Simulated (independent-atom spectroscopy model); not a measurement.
## X-ray reflectivity of B₄C / Zr / SnO₂ / SrTiO₃ / SiC

Simulated: specular X-ray reflectivity by Parratt recursion with Névot-Croce roughness and Henke factors; no beam divergence or background; θ is the grazing angle of incidence, not 2θ. Photon energy 8047.8 eV; layers from the top.

```
 layer  density (g/cm³)  thickness (nm)  roughness of its top (nm)
   B₄C             2.29            2.61                       0.75
    Zr             6.36            3.38                       0.37
  SnO₂             6.65            34.1                       0.68
SrTiO₃             5.05            7.35                       0.28
   SiC             3.21       substrate                       0.94
```

(θ (°), log₁₀ R): (0.070, -0.01), (0.090, -0.01), (0.110, -0.01), (0.130, -0.01), (0.150, -0.02), (0.170, -0.02), (0.190, -0.02), (0.210, -0.03), (0.230, -0.04), (0.250, -0.04), (0.270, -0.06), (0.290, -0.07), (0.310, -0.10), (0.330, -0.16), (0.350, -0.32), (0.370, -0.66), (0.390, -0.87), (0.410, -1.15), (0.430, -1.36), (0.450, -1.48), (0.470, -1.58), (0.490, -1.85), (0.510, -2.15), (0.530, -2.01), (0.550, -2.00), (0.570, -2.36), (0.590, -2.98), (0.610, -2.56), (0.630, -2.37), (0.650, -2.59), (0.670, -3.37), (0.690, -3.46), (0.710, -2.88), (0.730, -2.84), (0.750, -3.17), (0.770, -4.11), (0.790, -3.86), (0.810, -3.37), (0.830, -3.34), (0.850, -3.57), (0.870, -4.03), (0.890, -4.23), (0.910, -3.98), (0.930, -3.82), (0.950, -3.76), (0.970, -3.78), (0.990, -3.93), (1.010, -4.27), (1.030, -4.27), (1.050, -3.86)

The reflectivity stays below one half from 0.35° on. Away from its ends the grid shows 6 minima deeper than 0.02 in log₁₀ R, and log₁₀ R is -3.9 at 1.05°.
